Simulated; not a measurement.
An unnamed-code run. Input:

Unnamed-code input:
```yaml
crystal:
  lattice:
    - [1.5854525311, -2.3055646526, 0.0]
    - [1.5854525311, 2.3055646526, 0.0]
    - [0.0, 0.0, 4.3751654741]
  atoms:
    - { symbol: Nb, position: [0.0, 0.0, 0.0] }
    - { symbol: Tc, position: [0.5, 0.5, 0.5] }
kpoints:
  mp_grid: { grid: [16, 16, 9] }
  band_path:
    path:
      - [[0.0, 0.0, 0.0], [-0.5, 0.5, 0.0], [-0.3682202533, 0.6317797467, 0.0]]  # Γ-Y-C_0
      - [[0.3682202533, 0.3682202533, 0.0], [0.0, 0.0, 0.0], [0.0, 0.0, 0.5], [0.3682202533, 0.3682202533, 0.5]]  # Σ_0-Γ-Z-A_0
      - [[-0.3682202533, 0.6317797467, 0.5], [-0.5, 0.5, 0.5], [-0.5, 0.5, 0.0]]  # E_0-T-Y
      - [[0.0, 0.0, 0.0], [0.0, 0.5, 0.0], [0.0, 0.5, 0.5], [0.0, 0.0, 0.5], [-0.5, 0.5, 0.5]]  # Γ-S-R-Z-T
    npoints: 10
hamiltonian:
  xc: r2scan
  pseudopotentials: { kind: paw }
scf:
  n_extra_bands: 8
  convergence: { dr2_threshold: 0.0000000001 }
  occupations: { method: gaussian, width: 0.1 }
checkpoint: { write: metal.run }
output:
  forces: true
  stress: true
  eigenvalues: true
  cutoff_correction: 700 eV
  dos:
    e_range: [-15.0, 12.0]
    de: 0.05
    nscf_kmesh: { grid: [24, 24, 14] }
    projected: { site_lists: { cell: [Nb, Tc] } }
```

Output (shortened):

```
Pseudopotentials: kind: paw
Pseudopotential: Nb, paw, valence charge 13
Pseudopotential: Tc, paw, valence charge 15
Functional definition: r2SCAN
Crystal: 2 atoms, lattice volume = 31.986 Å³
Basis set: ecut = 500 eV, 799 PW (Γ), exchange–correlation on 96×96×128 points (64 copies of the dense FFT grid, shifted against one another)
Bands: 22, of which v1, the nominal top of the filled ones, is band 14 counted from 1 (13 counted from 0)
Symmetry: 8 space group operations
Space group: Cmmm (ITA 65), of the structure as read, at distance tolerance 3.2e-5 Å
k-points: 365 of 2304
PAW frozen core: Nb, regenerated for the run's functional
PAW frozen core: Tc, regenerated for the run's functional
Initial density: superposition of atomic densities (chi_scale 0.1, normalization cell, long waves kept (reshape's long-wave potential 0.00 eV rms))
Initial wavefunctions: pseudopotential atomic-orbital guess
Eigensolver: davidson
Functional: x = r2scan, c = r2scan; τ floored in thin density (d = 2e-4 eV/Å³)
SCF iter   1: F=—  HF=-9974.234274 eV  |F-HF|=—  |Δ(HF+E_count)|=         —  Δρ=8.15e-2  dr2=3.15e0  dr2_τ=1.03e-1  ethr=3.10e-3  ⟨swp⟩=4.9  Hψ=36087  notcnv=0  defer=35
all-band conjugate gradients solve this SCF's bands
preconditioner: auto → none
SCF iter   2: F=—  HF=-9973.680592 eV  |F-HF|=—  |Δ(HF+E_count)|=   5.54e-1  Δρ=4.78e-2  dr2=6.36e-1  dr2_τ=1.38e-1  ethr=3.10e-3  ⟨swp⟩=2.9  Hψ=16090  notcnv=0  defer=872
SCF iter   3: F=—  HF=-9974.069059 eV  |F-HF|=—  |Δ(HF+E_count)|=   3.88e-1  Δρ=7.73e-2  dr2=5.08e0  dr2_τ=6.77e-1  ethr=2.27e-3  ⟨swp⟩=2.5  Hψ=14581  notcnv=0  defer=873  recentre
SCF iter   4: F=—  HF=-9973.601952 eV  |F-HF|=—  |Δ(HF+E_count)|=   4.67e-1  Δρ=1.56e-2  dr2=8.83e-2  dr2_τ=1.13e-2  ethr=2.27e-3  ⟨swp⟩=2.3  Hψ=14236  notcnv=0  defer=865
SCF iter   5: F=—  HF=-9973.606881 eV  |F-HF|=—  |Δ(HF+E_count)|=   4.93e-3  Δρ=3.76e-3  dr2=6.46e-3  dr2_τ=1.61e-3  ethr=3.15e-4  ⟨swp⟩=2.3  Hψ=12369  notcnv=0  defer=865
SCF iter   6: F=—  HF=-9973.606084 eV  |F-HF|=—  |Δ(HF+E_count)|=   7.97e-4  Δρ=1.58e-3  dr2=1.13e-3  dr2_τ=1.00e-4  ethr=2.31e-5  ⟨swp⟩=1.0  Hψ=7196  notcnv=0  defer=865
SCF iter   7: F=—  HF=-9973.605996 eV  |F-HF|=—  |Δ(HF+E_count)|=   8.78e-5  Δρ=1.96e-4  dr2=5.72e-6  dr2_τ=9.82e-7  ethr=4.05e-6  ⟨swp⟩=1.4  Hψ=7797  notcnv=0  defer=865
SCF iter   8: F=—  HF=-9973.605998 eV  |F-HF|=—  |Δ(HF+E_count)|=   1.40e-6  Δρ=4.40e-5  dr2=5.13e-7  dr2_τ=1.45e-7  ethr=2.04e-8  ⟨swp⟩=2.7  Hψ=12143  notcnv=0  defer=865
SCF iter  11: F=-9973.605998 eV  HF=-9973.605998 eV  |F-HF|=2.00e-11  |Δ(HF+E_count)|=  2.18e-11  Δρ=1.96e-7  dr2=2.18e-11  dr2_τ=2.19e-12  ethr=1.00e-12  ⟨swp⟩=9.5  Hψ=34036  notcnv=0
SCF 1 converged in 11 iterations: F = -9973.605998 eV  dr2 = 2.18e-11
NSCF: frozen V_eff on 114 k-points
NSCF: frozen V_eff on 1256 k-points
SCF converged after 11 iterations
Free energy (F): -9973.605998 eV
Harris-Foulkes:  -9973.605998 eV  (|F-HF|=2.00e-11)
Internal energy: -9973.599100 eV  (E = F + TS)
E sigma→0 (E₀):  -9973.602549 eV
Entropy (-TS):   -0.006898 eV (-3.449 meV/atom)
Estimated correction to a cutoff of 700 eV: -0.006902 eV
Fermi energy:    20.401097 eV
--- Per-component energies (eV) ---
  E_band       = -147.732588
  E_kinetic    = 1017.629466
  E_local      = -1916.258633  (includes V_loc(G=0)·N_el)
  E_nonlocal   = 403.245930
  E_hartree    = 553.181000
  E_xc         = -404.511895
  E_vxc        = -569.263206  (∫ρ·V_xc dr)
  E_paw        = -6384.532100  (= ΣΔE_a)
  E_vpaw       = -226.758776  (= ΣTr[D̂ρ^β])
  E_aug_tail   = -0.000024  (compensation charges beyond the density's cutoff)
  E_vtau       = 37.310594  (kinetic-family band-sum trace: ∫τ·v_τ [+ j·A + Jᵃ·Aᵃ] dr)
  E_ewald      = -3241.916871
  E_core_change = -0.435972  (= ΣΔE_core)
  E_smearing   = -0.006898  (= −TS)
  E_closure    =  0.000000  (closes the sum)
  Σ components = -9973.605998   (vs F -9973.605998, Δ=0.00e0)
  [band-id]    e_kinetic+e_local+e_nonlocal+2·e_hartree+e_vxc+e_vpaw+e_augmentation_tail+e_vtau = -147.732650   (vs E_band -147.732588, Δ=-6.20e-5)
--- Forces (eV/Å), atoms counted from 1 ---
  atom   1  Nb     0.00000000     0.00000000     0.00000000
  atom   2  Tc     0.00000000     0.00000000     0.00000000
  max |Σ_I F_I| component: 0.0 eV/Å
--- Stress (GPa, compression-positive) ---
       -0.000994       0.000000       0.000000
        0.000000      -0.000645       0.000000
        0.000000       0.000000       0.001398
  P = ⅓ Tr σ = -0.0001 GPa (-0.001 kbar)
  The stress holds the Pulay correction. Without it, at fixed plane waves, as pw.x and ABINIT print it: P = -0.0900 GPa
  The stress includes an estimate of the error left by incomplete SCF convergence (largest component 0.0001 GPa).
--- Band table (eV; the first three rows and the last of 365) ---
  k-point 0: bands = ["-48.6610", "-36.2556", "-20.0050", "-19.6991", "-19.5323", "-11.6046", "-11.0113", "-10.7775", "13.0179", "15.0760", "17.0896", "18.5798", "18.9821", "19.8889", "21.2355", "21.4894", "22.5742", "23.3665", "24.0519", "25.9908", "32.3965", "33.2807"]
  k-point 1: bands = ["-48.6610", "-36.2564", "-19.9982", "-19.6986", "-19.5323", "-11.6188", "-11.0134", "-10.7775", "13.1666", "15.1379", "17.1360", "18.7094", "19.0119", "19.8068", "21.2164", "21.2303", "22.3278", "23.2752", "24.0161", "25.6449", "32.5971", "33.6108"]
  k-point 2: bands = ["-48.6607", "-36.2583", "-19.9811", "-19.6973", "-19.5323", "-11.6545", "-11.0186", "-10.7773", "13.5891", "15.2978", "17.2660", "19.0763", "19.0836", "19.5880", "20.5765", "21.1687", "21.7164", "23.0523", "23.9284", "24.7798", "33.1614", "34.4774"]
  k-point 364: bands = ["-48.5417", "-35.9682", "-20.2549", "-19.9732", "-19.8267", "-12.2685", "-11.5887", "-11.4302", "15.9980", "16.5129", "16.6526", "17.6599", "18.7987", "19.9346", "20.9419", "22.1328", "22.9614", "26.4351", "27.7882", "28.6591", "29.7901", "32.5713"]
  band table: 22 of 22 bands, residual norms ≤ 1.0e-3 eV
```

Cost: roughly 70 core-seconds on shared cores.

The first step of the workflow began from a Materials Project structure, measured or hypothetical; the Crystallography Open Database copy checked does not list it. With Nb and Tc taken as one species the cell is a slightly distorted body-centred cubic (Im-3m) lattice, so it may be an ordered model of a mixed-site phase. Whether it is the stable phase at ambient conditions was not checked. The cell was relaxed with r²SCAN under the symmetry of its start; its stability against distortions is not shown here. No spin polarisation was allowed. Axis ratios of metals converge slowly with the k-mesh, so a and c are less sure than the volume. Scalar-relativistic: spin–orbit coupling is off unless named, which matters more the heavier the elements.

Potentials: the later of the program's two PAW sets.

The unnamed code is a plane-wave DFT program.
